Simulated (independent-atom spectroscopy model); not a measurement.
**X-ray reflectivity of Cu / GaAs**

Calculated: specular X-ray reflectivity by Parratt recursion with Névot-Croce roughness and Henke factors; no beam divergence or background; θ is the grazing angle of incidence, not 2θ. Photon energy 8047.8 eV; layers from the top.

| layer | density (g/cm³) | thickness (nm) | roughness of its top (nm) |
| --- | --- | --- | --- |
| Cu | 8.65 | 4.28 | 0.93 |
| GaAs | 5.32 | substrate | 0.98 |

```tsv
θ (°)	log₁₀ R
0.1	-0.01
0.15	-0.01
0.2	-0.01
0.25	-0.02
0.3	-0.06
0.35	-0.47
0.4	-0.74
0.45	-0.96
0.5	-1.18
0.55	-1.40
0.6	-1.61
0.65	-1.83
0.7	-2.07
0.75	-2.31
0.8	-2.56
0.85	-2.83
0.9	-3.12
0.95	-3.41
1	-3.71
1.05	-3.98
1.1	-4.19
1.15	-4.32
1.2	-4.39
1.25	-4.44
1.3	-4.50
1.35	-4.58
1.4	-4.68
1.45	-4.79
1.5	-4.93
1.55	-5.09
1.6	-5.26
1.65	-5.45
1.7	-5.66
1.75	-5.89
1.8	-6.13
1.85	-6.39
1.9	-6.66
1.95	-6.93
2	-7.20
2.05	-7.45
```

The reflectivity stays below one half from 0.35° on. Away from its ends the grid shows no minima deeper than 0.02 in log₁₀ R, and log₁₀ R is -7.4 at 2.05°.
